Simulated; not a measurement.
Input:

Ge2Sb2TeSe4:
Space group P-3m1 (No. 164); a = 4.0142 Å, b = 4.0142 Å, c = 16.8307 Å, α = 90.00°, β = 90.00°, γ = 120.00°

```json
[
 {"atom": "Ge", "site": "2c", "symmetry": "3m.", "x": "0.0000", "y": "0.0000", "z": "0.3479"},
 {"atom": "Sb", "site": "2d", "symmetry": "3m.", "x": "0.3333", "y": "0.6667", "z": "0.1242"},
 {"atom": "Te", "site": "1a", "symmetry": "-3m.", "x": "0.0000", "y": "0.0000", "z": "0.0000"},
 {"atom": "Se", "site": "2d", "symmetry": "3m.", "x": "0.6667", "y": "0.3333", "z": "0.2174"},
 {"atom": "Se", "site": "2d", "symmetry": "3m.", "x": "0.3333", "y": "0.6667", "z": "0.4238"}
]
```

This is the PBE+D3(BJ)-relaxed structure.

Q: All from DFT-PBE+D3(BJ) with PAW potentials, unless another level is named. Estimate the electronic character.

A: metallic (no gap).

Q: What about the formation energy from the elements (no fitted shifts)?

A: -0.19 eV/atom.

Q: And the density of states at the Fermi level?

A: 0.10 states/eV per atom (mean over ±0.08 eV).

The start of the workflow was typed in or built on a structure type; neither database checked (COD, Materials Project) lists it. Whether it is the stable phase at ambient conditions was not checked. Symmetry was held in the PBE+D3(BJ) relaxation; whether a distortion lowers the energy is not shown. The references are the lowest solids computed at this level, not always the standard phases. Scalar-relativistic: spin–orbit coupling is off unless named, which matters more the heavier the elements.

Potentials: the earlier of the program's two PAW sets.
